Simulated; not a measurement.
# Bi3Cl2: balancing the decomposition

Theory: DFT PBE, scalar-relativistic, plane waves, PAW. All cells share a 420 eV cutoff and Γ-centred k meshes spaced at most about 0.3 Å⁻¹ (about 0.25 or finer for metals, 2π included). No spin polarisation.

Formation energies are uncorrected and refer to the elements' standard structures at the same level (Cl₂ as a molecule).

These are static total energies at zero pressure. No dispersion correction is applied, so the spacing and binding between layers, chains or molecules are poorly described (BiCl3 Pnma). Spin–orbit coupling, which can matter for Bi, is left out. In Bi3Cl2 P4/mmm an odd number of electrons in the primitive cell allows no gap without spin; a larger cell or a magnetic state could open one.

A trial structure of Bi3Cl2 (reached from: random cell; relaxed: space group P4/mmm (No. 123), a = 4.459 Å, c = 8.290 Å) has a formation energy of -0.021 eV/atom. At its composition the lowest mixture among the elements and 1 reference phase computed alike (known compounds that weren't computed, and may change it: Bi6Cl7) consists of these:

| phase | source | ΔE_f (eV/atom) |
| --- | --- | --- |
| Bi (solid) | element | 0.000 |
| BiCl3 (Pnma) | Materials Project | -0.989 |

**Question.** Write the balanced decomposition and find its energy per atom, per formula unit and per mole of formula units.

**Answer.** Balancing Bi and Cl gives 3 Bi3Cl2 → 7 Bi + 2 BiCl3. The left side holds 15 atoms, and the products take 7/15 (Bi) and 8/15 (BiCl3) of them. The mixture therefore lies at 7/15 × (0.000) + 8/15 × (-0.989) = -0.527 eV/atom. The reaction energy is -0.527 − (-0.021) = -0.506 eV/atom. Times 5 atoms that is -2.530 eV per Bi3Cl2, and times 96.485 it is -244 kJ per mole of Bi3Cl2. Decomposition is downhill, so the trial structure is unstable against this mixture.
